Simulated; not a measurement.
A plane-wave DFT run (scalar-relativistic PAW potentials unless the input names others): input and command.

```yaml
crystal:
  lattice:
    - [0.0, 2.083962, 2.0431]
    - [2.0431, 0.0, 2.0431]
    - [2.0431, 2.083962, 0.0]
  atoms:
    - { symbol: ag, position: [0.0, 0.0, 0.0] }
basis:
  ecutwfc: 420
kpoints:
  mp_grid: { grid: [20, 20, 20] }
hamiltonian:
  xc: pbe
scf:
  occupations: { method: gaussian, width: 0.15 }
  max_iter: 100
output:
  forces: true
  eigenvalues: true
  stress: true
```

```bash
dft run input.yaml --threads 1 --pin off --max-ram 2560MiB --backend cpu --events-out ev --progress --plain --runs-dir out
```

Q: What is wrong with this input?

A: The program refuses it, because of an unknown element (crystal.atoms[0].symbol: "Ag" → "ag"). With the sound run's settings it is accepted.

Abridged log:
```
Error: YAML parse error: error: line 7 column 17: `ag` is not an element symbol (H … Og, case-exact)
 --> <input>:7:17
  |
5 |     - [2.0431, 2.083962, 0.0]
6 |   atoms:
7 |     - { symbol: ag, position: [0.0, 0.0, 0.0] }
  |                 ^ `ag` is not an element symbol (H … Og, case-exact)
8 | basis:
9 |   ecutwfc: 420
  |
```